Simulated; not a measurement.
## Property card for two-dimensional HSi₃

HSi₃:
```
CELL_PARAMETERS angstrom
      3.87302     0.00000     0.00000
     -1.93651     3.35413     0.00000
      0.00000     0.00000    46.00000
ATOMIC_POSITIONS crystal
  Si 0.00000 0.00000 0.42351
  Si 0.33333 0.66667 0.44001
  Si 0.33333 0.66667 0.49142
  Si 0.66667 0.33333 0.50858
  Si 0.66667 0.33333 0.55999
  Si 0.00000 0.00000 0.57649
  H  0.00000 0.00000 0.39079
  H  0.00000 0.00000 0.60921
```
The layer is periodic in x and y and isolated along z.

Method: PBE in a plane-wave PAW code. Lattice and atoms are relaxed at this level; other levels are named.

**Structure**

```json
{
  "In-plane lattice": "a = 3.873 Å",
  "distance_between_the_outermost_nuclei": "10.05 Å"
}
```

**Electronic structure**

```json
{
 "band_gap": "1.14 eV (indirect)",
 "valence_band_maximum": "at Γ",
 "conduction_band_minimum": "at M",
 "Ionisation potential (Kohn–Sham)": "4.85 eV",
 "Electron affinity (Kohn–Sham)": "3.70 eV",
 "Hole effective mass, in the valley at Γ": "band 1: 0.89 mₑ; band 2: 0.13 mₑ"
}
```

Space group P-3m1 (diamond (111) sheet of 3 bilayers). The layer was typed in or built on a layer type; whether it exists free-standing was not checked. Symmetry was held in the PBE relaxation; its stability against distortions is not shown here.

Potentials: the later of the program's two PAW sets.
